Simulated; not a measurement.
Input file for the program:

Input:
```yaml
crystal:
  lattice:
    - [-3.7622339902, 3.7622339902, 3.7622339902]
    - [3.7622339902, -3.7622339902, 3.7622339902]
    - [3.7622339902, 3.7622339902, -3.7622339902]
  atoms:
    - { symbol: Na, position: [0.5, 0.0, 0.5] }
    - { symbol: Na, position: [0.0, 0.5, 0.5] }
    - { symbol: Na, position: [0.5, 0.5, 0.0] }
    - { symbol: Sb, position: [0.0, 0.0, 0.0] }
    - { symbol: Se, position: [0.0, 0.0, 0.3808522516] }
    - { symbol: Se, position: [0.0, 0.3808522516, 0.0] }
    - { symbol: Se, position: [0.6191477484, 0.6191477484, 0.6191477484] }
    - { symbol: Se, position: [0.3808522516, 0.0, 0.0] }
kpoints:
  mp_grid: { grid: [3, 3, 3] }
hamiltonian:
  xc: hse06
  pseudopotentials: { kind: paw }
magnetization: { noncollinear: true, spin_orbit: true }
scf:
  n_extra_bands: 16
  occupations: { method: gaussian, width: 0.02 }
output:
  eigenvalues: true
  eigenstates:
    e_range: [-9.0, 11.1]
    kpoints:
      - [-0.5, -0.5, -0.5]  # VBM
      - [-0.5, -0.5, -0.5]  # CBM
      - [0.0, 0.0, 0.0]  # GAMMA
      - [0.5, -0.5, 0.5]  # H
      - [0.25, 0.25, 0.25]  # P
      - [0.0, 0.0, 0.5]  # N
```

Output (shortened):

```
Pseudopotential: Na, paw_fr, valence charge 9
Pseudopotential: Sb, paw_fr, valence charge 15
Pseudopotential: Se, paw_fr, valence charge 16
Functional definition: HSE06
non-collinear run that drives no moment, with spin-orbit …
Crystal: 8 atoms, lattice volume = 213.009 Å³
Basis set: ecut = 420 eV, 4189 PW (Γ)
Bands: 122, of which v1, the nominal top of the filled ones, is band 106 counted from 1 (105 counted from 0)
Symmetry: 24 space group operations + 24 with time reversal
k-points: 4 of 27 (time reversal used)
Projection manifold: j_resolved (fully-relativistic pseudo-atomic orbitals)
SCF iter   1: F=—  HF=-32832.142946 eV  |F-HF|=—  |Δ(HF+E_count)|=         —  Δρ=5.49e-2  dr2=7.06e0  dr2_m=0.00e0 (ungated)  ethr=1.00e-1  |M|=0.00e0 ∫|m|=0.00e0 μB  |m|>n=0.0e0 m-floor=0.0e0 τ_xc=0.0e0  β_m=0.30  ⟨swp⟩=5.8  Hψ=1597  notcnv=0
preconditioner: auto → none
SCF iter   2: F=—  HF=-32829.661149 eV  |F-HF|=—  |Δ(HF+E_count)|=    2.48e0  Δρ=2.89e-2  dr2=1.66e0  dr2_m=0.00e0 (ungated)  ethr=6.66e-3  |M|=0.00e0 ∫|m|=0.00e0 μB  |m|>n=0.0e0 m-floor=0.0e0 τ_xc=0.0e0  β_m=0.41  ⟨swp⟩=5.5  Hψ=1232  notcnv=0  defer=4
iter 3 solved again at ethr=1.20e-4 eV; its pass at ethr=1.56e-3 eV (dr2=1.27e-1 eV) is discarded
SCF iter   3: F=—  HF=-32828.995058 eV  |F-HF|=—  |Δ(HF+E_count)|=   6.66e-1  Δρ=8.23e-3  dr2=1.28e-1  dr2_m=0.00e0 (ungated)  ethr=1.20e-4  |M|=0.00e0 ∫|m|=0.00e0 μB  |m|>n=0.0e0 m-floor=0.0e0 τ_xc=0.0e0  β_m=0.48  ⟨swp⟩=3.8  Hψ=2257  notcnv=0  defer=8
SCF iter   4: F=—  HF=-32828.974746 eV  |F-HF|=—  |Δ(HF+E_count)|=   2.03e-2  Δρ=2.79e-3  dr2=1.87e-2  dr2_m=0.00e0 (ungated)  ethr=1.20e-4  |M|=0.00e0 ∫|m|=0.00e0 μB  |m|>n=0.0e0 m-floor=0.0e0 τ_xc=0.0e0  β_m=0.51  ⟨swp⟩=6.2  Hψ=1211  notcnv=0  defer=4
SCF iter   5: F=—  HF=-32828.974347 eV  |F-HF|=—  |Δ(HF+E_count)|=   3.99e-4  Δρ=6.38e-4  dr2=1.16e-3  dr2_m=0.00e0 (ungated)  ethr=1.76e-5  |M|=0.00e0 ∫|m|=0.00e0 μB  |m|>n=0.0e0 m-floor=0.0e0 τ_xc=0.0e0  β_m=0.51  ⟨swp⟩=4.2  Hψ=1218  notcnv=0  defer=7
SCF iter   6: F=-32828.974903 eV  HF=-32828.974823 eV  |F-HF|=7.99e-5  |Δ(HF+E_count)|=   4.75e-4  Δρ=2.31e-4  dr2=8.06e-5  dr2_m=0.00e0 (ungated)  ethr=1.09e-6  |M|=0.00e0 ∫|m|=0.00e0 μB  |m|>n=0.0e0 m-floor=0.0e0 τ_xc=0.0e0  ⟨swp⟩=4.5  Hψ=1396  notcnv=0  defer=3
SCF 1 stopped early in 6 iterations: F = -32828.974903 eV  dr2 = 8.06e-5
Crystal: 8 atoms, lattice volume = 213.009 Å³
Projection manifold: j_resolved (fully-relativistic pseudo-atomic orbitals)
Exchange kernel: α = 0.2500, screened, ω = 0.2079 Å⁻¹, Wigner–Seitz truncation, v(0) = 1044.1013 eV·Å³, q-mesh 3×3×3, nearest image of the exchange supercell L …
Frozen-core exchange: fock
SCF iter   1: F=—  HF=-32831.687888 eV  |F-HF|=—  |Δ(HF+E_count)|=         —  Δρ=4.83e-3  dr2=3.90e-2  dr2_m=0.00e0 (ungated)  ethr=7.60e-7  |M|=0.00e0 ∫|m|=0.00e0 μB  |m|>n=0.0e0 m-floor=0.0e0 τ_xc=0.0e0  β_m=0.30  ⟨swp⟩=9.0  Hψ=2251  notcnv=0
preconditioner: auto → none
SCF iter   2: F=—  HF=-32831.663040 eV  |F-HF|=—  |Δ(HF+E_count)|=   2.48e-2  Δρ=2.15e-3  dr2=7.79e-3  dr2_m=0.00e0 (ungated)  ethr=7.60e-7  |M|=0.00e0 ∫|m|=0.00e0 μB  |m|>n=0.0e0 m-floor=0.0e0 τ_xc=0.0e0  β_m=0.41  ⟨swp⟩=4.0  Hψ=1830  notcnv=0
SCF iter   3: F=—  HF=-32831.658120 eV  |F-HF|=—  |Δ(HF+E_count)|=   4.92e-3  Δρ=8.40e-4  dr2=2.42e-3  dr2_m=0.00e0 (ungated)  ethr=7.60e-7  |M|=0.00e0 ∫|m|=0.00e0 μB  |m|>n=0.0e0 m-floor=0.0e0 τ_xc=0.0e0  β_m=0.63  ⟨swp⟩=4.0  Hψ=1520  notcnv=0
SCF iter   4: F=—  HF=-32831.678026 eV  |F-HF|=—  |Δ(HF+E_count)|=   1.99e-2  Δρ=5.51e-4  dr2=3.93e-4  dr2_m=0.00e0 (ungated)  ethr=7.03e-7  |M|=0.00e0 ∫|m|=0.00e0 μB  |m|>n=0.0e0 m-floor=0.0e0 τ_xc=0.0e0  β_m=0.63  ⟨swp⟩=4.2  Hψ=1844  notcnv=0
SCF iter   5: F=—  HF=-32831.677811 eV  |F-HF|=—  |Δ(HF+E_count)|=   2.15e-4  Δρ=4.34e-5  dr2=3.61e-5  dr2_m=0.00e0 (ungated)  ethr=3.48e-7  |M|=0.00e0 ∫|m|=0.00e0 μB  |m|>n=0.0e0 m-floor=0.0e0 τ_xc=0.0e0  β_m=0.66  ⟨swp⟩=3.0  Hψ=1258  notcnv=0
SCF iter   6: F=-32831.678082 eV  HF=-32831.678086 eV  |F-HF|=4.43e-6  |Δ(HF+E_count)|=   2.75e-4  Δρ=6.81e-5  dr2=7.49e-6  dr2_m=0.00e0 (ungated)  ethr=6.36e-9  |M|=0.00e0 ∫|m|=0.00e0 μB  |m|>n=0.0e0 m-floor=0.0e0 τ_xc=0.0e0  ⟨swp⟩=4.5  Hψ=1670  notcnv=0
SCF 2 stopped early in 6 iterations: F = -32831.678082 eV  dr2 = 7.49e-6
hybrid outer 1: dexx = +2.262e-2 eV, tail = 2.43e-4 eV
Crystal: 8 atoms, lattice volume = 213.009 Å³
Projection manifold: j_resolved (fully-relativistic pseudo-atomic orbitals)
Exchange kernel: α = 0.2500, screened, ω = 0.2079 Å⁻¹, Wigner–Seitz truncation, v(0) = 1044.1013 eV·Å³, q-mesh 3×3×3, nearest image of the exchange supercell L …
Frozen-core exchange: fock
SCF iter   1: F=—  HF=-32831.678445 eV  |F-HF|=—  |Δ(HF+E_count)|=         —  Δρ=5.63e-5  dr2=3.85e-6  dr2_m=0.00e0 (ungated)  ethr=1.15e-6  |M|=0.00e0 ∫|m|=0.00e0 μB  |m|>n=0.0e0 m-floor=0.0e0 τ_xc=0.0e0  β_m=0.30  ⟨swp⟩=6.8  Hψ=1045  notcnv=0
preconditioner: auto → none
SCF iter   2: F=—  HF=-32831.678447 eV  |F-HF|=—  |Δ(HF+E_count)|=   2.23e-6  Δρ=2.82e-5  dr2=1.50e-6  dr2_m=0.00e0 (ungated)  ethr=3.38e-9  |M|=0.00e0 ∫|m|=0.00e0 μB  |m|>n=0.0e0 m-floor=0.0e0 τ_xc=0.0e0  β_m=0.48  ⟨swp⟩=4.0  Hψ=1632  notcnv=0
iter 3 solved again at ethr=5.57e-11 eV; its pass at ethr=1.16e-9 eV (dr2=5.90e-8 eV) is discarded
SCF iter   3: F=—  HF=-32831.678446 eV  |F-HF|=—  |Δ(HF+E_count)|=   3.06e-7  Δρ=7.54e-6  dr2=2.69e-7  dr2_m=0.00e0 (ungated)  ethr=5.57e-11  |M|=0.00e0 ∫|m|=0.00e0 μB  |m|>n=0.0e0 m-floor=0.0e0 τ_xc=0.0e0  β_m=0.55  ⟨swp⟩=5.5  Hψ=2133  notcnv=0  defer=4
SCF iter   4: F=—  HF=-32831.678448 eV  |F-HF|=—  |Δ(HF+E_count)|=   1.70e-6  Δρ=8.12e-6  dr2=1.05e-7  dr2_m=0.00e0 (ungated)  ethr=5.57e-11  |M|=0.00e0 ∫|m|=0.00e0 μB  |m|>n=0.0e0 m-floor=0.0e0 τ_xc=0.0e0  β_m=0.55  ⟨swp⟩=5.2  Hψ=1663  notcnv=0  defer=2
SCF iter   5: F=-32831.678448 eV  HF=-32831.678448 eV  |F-HF|=5.12e-9  |Δ(HF+E_count)|=   4.69e-8  Δρ=9.10e-7  dr2=3.68e-9  dr2_m=0.00e0 (ungated)  ethr=5.57e-11  |M|=0.00e0 ∫|m|=0.00e0 μB  |m|>n=0.0e0 m-floor=0.0e0 τ_xc=0.0e0  ⟨swp⟩=3.2  Hψ=1141  notcnv=0
SCF 3 converged in 5 iterations: F = -32831.678448 eV  dr2 = 3.68e-9
hybrid outer 2: dexx = +1.969e-6 eV, tail = 9.44e-8 eV, Δε = 2.33e-3 eV (about 9.61e-5 eV left of the loop's levels)
NSCF: frozen V_eff on 6 k-points
hybrid SCF converged: 2 outer / 11 inner (+6 warm-up), last move |dexx| = 1.97e-6 eV, tail = 9.44e-8 eV
Stability not checked (fock_operator)
Magnetization: |M| = 0.0000 μB,  M = (+0.0000, +0.0000, +0.0000) μB
Absolute magnetization: 0.0000 μB (∫|m|)
  site 0: m = (+0.0000, +0.0000, +0.0000) μB, |m| = 0.0000 μB  (R = 1.27 Å)
  site 1: m = (+0.0000, +0.0000, +0.0000) μB, |m| = 0.0000 μB  (R = 1.27 Å)
  site 2: m = (+0.0000, +0.0000, +0.0000) μB, |m| = 0.0000 μB  (R = 1.27 Å)
  site 3: m = (+0.0000, +0.0000, +0.0000) μB, |m| = 0.0000 μB  (R = 1.02 Å)
  site 4: m = (+0.0000, +0.0000, +0.0000) μB, |m| = 0.0000 μB  (R = 1.02 Å)
  site 5: m = (+0.0000, +0.0000, +0.0000) μB, |m| = 0.0000 μB  (R = 1.02 Å)
  site 6: m = (+0.0000, +0.0000, +0.0000) μB, |m| = 0.0000 μB  (R = 1.02 Å)
  site 7: m = (+0.0000, +0.0000, +0.0000) μB, |m| = 0.0000 μB  (R = 1.02 Å)
Free energy (F): -32831.678448 eV
Frozen-core exchange: fock
Harris-Foulkes:  -32831.678448 eV  (|F-HF|=5.12e-9)
Internal energy: -32831.678448 eV  (E = F + TS)
E sigma→0 (E₀):  -32831.678448 eV
Fermi energy:    5.718948 eV
--- Per-component energies (eV) ---
  E_band       = -2793.215164
  E_kinetic    = 1043.297401
  E_local      = -16196.832302  (includes V_loc(G=0)·N_el)
  E_nonlocal   = -1673.720881
  E_hartree    = 7366.085464
  E_xc         = -541.592625
  E_vxc        = -513.839886  (∫ρ·V_xc dr)
  E_exx        = -442.648947  (= α·E_x^exact, valence–valence)
  E_paw        = -12702.804459  (= ΣΔE_a)
  E_vpaw       = 701.008056  (= ΣTr[D̂ρ^β])
  E_aug_tail   = -0.002474  (compensation charges beyond the density's cutoff)
  E_ewald      = -9679.111616
  E_core_change = -4.348008  (= ΣΔE_core)
  E_smearing   =  0.000000  (= −TS)
  E_closure    = 0.000000  (closes the sum)
  Σ components = -32831.678448   (vs F -32831.678448, Δ=0.00e0)
  [band-id]    e_kinetic+e_local+e_nonlocal+2·e_hartree+e_vxc+2·e_exx+e_vpaw+e_augmentation_tail = -2793.217054   (vs E_band -2793.215164, Δ=-1.89e-3)
--- Band table (eV) ---
  k-point 0: bands = ["-50.8830", "-50.8830", "-50.8823", "-50.8823", "-50.8823", "-50.8823", "-46.1382", "-46.1382", "-46.1381", "-46.1381", "-46.1381", "-46.1381", "-46.1380", "-46.1380", "-45.9631", "-45.9631", "-45.9631", "-45.9631", "-45.9630", …
  k-point 1: bands = ["-50.8829", "-50.8829", "-50.8824", "-50.8824", "-50.8823", "-50.8823", "-46.1382", "-46.1381", "-46.1381", "-46.1381", "-46.1381", "-46.1381", "-46.1381", "-46.1381", "-45.9631", "-45.9631", "-45.9631", "-45.9631", "-45.9630", …
  k-point 2: bands = ["-50.8827", "-50.8827", "-50.8827", "-50.8827", "-50.8823", "-50.8823", "-46.1381", "-46.1381", "-46.1381", "-46.1381", "-46.1381", "-46.1381", "-46.1381", "-46.1381", "-45.9630", "-45.9630", "-45.9630", "-45.9630", "-45.9630", …
  k-point 3: bands = ["-50.8828", "-50.8828", "-50.8827", "-50.8827", "-50.8821", "-50.8821", "-46.1381", "-46.1381", "-46.1381", "-46.1381", "-46.1381", "-46.1381", "-46.1381", "-46.1381", "-45.9631", "-45.9631", "-45.9631", "-45.9631", "-45.9630", …
```

The points marked VBM and CBM come from a semilocal run.

Space group I-43m. The workflow started from a Materials Project entry (that database holds measured and hypothetical structures alike); the Crystallography Open Database files this formula in space group No. 217, but the cells were not matched. Its standing as an ambient phase is unchecked. The HSE06 relaxation kept the symmetry of its start; whether a distortion lowers the energy is not shown.

Potentials: the later of the program's two PAW sets.

The program is a plane-wave DFT code.
